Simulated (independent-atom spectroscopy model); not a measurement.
X-ray reflectivity of Al / Si

Model calculation of the specular X-ray reflectivity by Parratt recursion with Névot-Croce roughness and Henke factors; no beam divergence or background; θ is the grazing angle of incidence, not 2θ. Photon energy 6930.3 eV; layers from the top.

```
layer  density (g/cm³)  thickness (nm)  roughness of its top (nm)
   Al             2.61            15.4                       0.19
   Si             2.33       substrate                       0.62
```

```csv
θ (°),log₁₀ R
0.1,-0.01
0.15,-0.01
0.2,-0.02
0.25,-0.06
0.3,-0.73
0.35,-1.27
0.4,-1.71
0.45,-1.98
0.5,-2.12
0.55,-2.27
0.6,-2.46
0.65,-2.67
0.7,-2.86
0.75,-2.98
0.8,-3.04
0.85,-3.12
0.9,-3.23
0.95,-3.37
1,-3.51
1.05,-3.61
1.1,-3.66
1.15,-3.70
1.2,-3.76
1.25,-3.86
1.3,-3.98
1.35,-4.07
1.4,-4.12
1.45,-4.15
1.5,-4.19
1.55,-4.25
1.6,-4.34
1.65,-4.43
1.7,-4.49
1.75,-4.52
1.8,-4.55
1.85,-4.59
1.9,-4.66
1.95,-4.73
2,-4.79
2.05,-4.83
2.1,-4.86
2.15,-4.89
2.2,-4.94
2.25,-5.00
2.3,-5.06
2.35,-5.10
2.4,-5.14
2.45,-5.16
2.5,-5.20
2.55,-5.24
2.6,-5.29
2.65,-5.34
2.7,-5.38
2.75,-5.41
2.8,-5.44
2.85,-5.48
2.9,-5.52
2.95,-5.56
3,-5.60
3.05,-5.63
```

The reflectivity stays below one half from 0.3° on. Away from its ends the grid shows no minima deeper than 0.02 in log₁₀ R, and log₁₀ R is -5.6 at 3.05°.
